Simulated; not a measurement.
In r²SCAN (plane waves, PAW), HfO₂ in the tetragonal phase (P4_2/nmc; Hf on 2a, O on 4d) relaxes to a = 3.577 Å, c = 5.203 Å. Against the elements it lies at -3.73 eV/atom, with no fitted shifts.

The Kohn–Sham gap is 5.27 eV (indirect). The valence maximum lies at Z and the conduction minimum at Γ. HSE06 on the same cell gives 6.37 eV. Gap from r²SCAN with spin–orbit coupling: 5.27 eV. The electron mass is 0.89, 0.89, 1.0 mₑ (principal values).

The bulk modulus is 191 GPa. The relaxed-ion elastic constants in GPa are C11 = 395, C12 = 247, C13 = 70.2, C33 = 314, C44 = 17.9, C66 = 184. The elastic constants imply a Debye temperature near 371 K. Perturbation theory gives ε∞ = 4.89 (xx = yy), 4.42 (zz). Letting the ions move raises it to ε0 = 174 (xx = yy), 16.7 (zz). Born charges are Hf +5.27, O -2.63 e. Without the LO–TO term the highest mode at Γ lies at 676 cm^-1. Bader charges are Hf +2.74, O -1.37 e.

This is a known high-temperature phase of the composition, computed here at zero pressure and temperature. The cell was relaxed with r²SCAN under the symmetry of its start; its stability against distortions is not shown here. No spin polarisation was allowed. The references are the lowest solids computed at this level, not always the standard phases (solids in place of the gases). Spin–orbit coupling is left out wherever it is not named.

Potentials: the later of the program's two PAW sets.
